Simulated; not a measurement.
## Formation energy of RaBr₂ (MoSi2-type structure)

Level of theory: DFT, PBEsol, scalar-relativistic, no spin polarisation; plane waves to 600 eV with PAW datasets, 8×8×8 k-mesh, Gaussian smearing of 0.05 eV. The datasets are the program's generated set soft_2.

The structure was built from a prototype; whether the compound forms in it isn't claimed.

It takes space group I4/mmm (No. 139, tetragonal). The conventional cell has a = 4.332 Å, b = 4.332 Å, c = 10.411 Å, α = 90.00°, β = 90.00°, γ = 90.00°. Ra (site symmetry 4/mmm) is surrounded by 10 Br at 3.48 to 3.55 Å. Br (site symmetry 4mm) has 5 Br at 3.31 to 3.60 Å and 5 Ra at 3.48 to 3.55 Å as nearest neighbours. (Shells end 15 % past the nearest neighbour.)

The elements were computed in their standard states with the same datasets, cutoff and functional (metals past bismuth relaxed, though not below 94.5 % of their measured volumes, the rest of the way estimated from pressure and bulk modulus). Total energies depend on the potentials used, so only differences within one code and one set of settings carry meaning.

Energy of the relaxed cell (3 atoms, smearing extrapolated to zero): -20664.490 eV. Elements, in eV/atom: Ra -15185.392, Br -2736.474.

**Question.** What is the formation energy?

**Answer.** [-20664.490 − (1 × -15185.392 + 2 × -2736.474)] / 3 = -2.05 eV/atom, or -198 kJ per mole of atoms.

The value is for 0 K, without zero-point energy. Uncorrected semilocal values for oxides, chalcogenides and halides often miss by tenths of an eV an atom. A negative value shows stability against the elements alone, not against other compounds or structures.

Formal charges Ra²⁺, Br⁻ balance and leave closed shells on every ion, so a band insulator is expected, and the gap is 2.55 eV.

Semilocal functionals underestimate band gaps, commonly by a third or more. Spin–orbit coupling, which matters for such heavy elements, is left out.

Wall-clock times with 3 atoms in the input, where recorded: PBEsol fixed-volume relaxation (4 runs), 14 to 19 s each; PBEsol single point, 17 s. They ran on 4 threads of Intel Xeon Platinum 8488C (Sapphire Rapids). Launch command: `dft run input.yaml --threads 4 --pin off --max-ram 4096MiB --backend cpu --events-out ev --progress --plain --runs-dir out`. The times give a sense of scale, and aren't a controlled comparison. The hosts were shared, so the times are rough. The program was a development build.
